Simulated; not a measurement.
A geometry of NiSb away from equilibrium: step 22 of the relaxation of a generated trial cell of NiSb in the AFLOW prototype AB_tP4_131_c_e (B17, as in PtS). Method: PBEsol (plane waves to 420 eV, PAW, scalar-relativistic). Γ-centred k-mesh 9×9×7 on the run's cell (coarser than for final values), Fermi–Dirac smearing 0.05 eV.

```xyz
4
Lattice="3.2058 0.0000 0.0000 0.0000 3.2058 0.0000 0.0000 0.0000 7.3850" Properties=species:S:1:pos:R:3:forces:R:3 pbc="T T T" free_energy=-24425.727 pressure_GPa=2.8
Ni     0.0000     1.6029     0.0000    0.0000    0.0000    0.0000
Ni     1.6029     0.0000     3.6925    0.0000    0.0000    0.0000
Sb     0.0000     0.0000     1.8462    0.0000    0.0000    0.0000
Sb     0.0000     0.0000     5.5387    0.0000    0.0000    0.0000
```

Positions in Å, forces in eV/Å, free energy of the cell in eV (comparable only within this code, potentials and settings). Largest force: all forces are below 0.005 eV/Å; the geometry lies 0.02 eV/atom above the end of its relaxation.

Spin-polarised start, with parallel moments on Ni.

No spin polarisation in the result: the starting moments vanished. A magnetic state may lie lower.

The run could not lose the symmetry of its start: the end is stationary, and may be a saddle point rather than a minimum.

All atoms sit on sites fixed by symmetry, so only the cell could relax.

The end of the path is a generated cell of NiSb: the first start was made by placing the elements on the sites of a structure type, and the end was not matched to a known phase here, so it may be hypothetical.
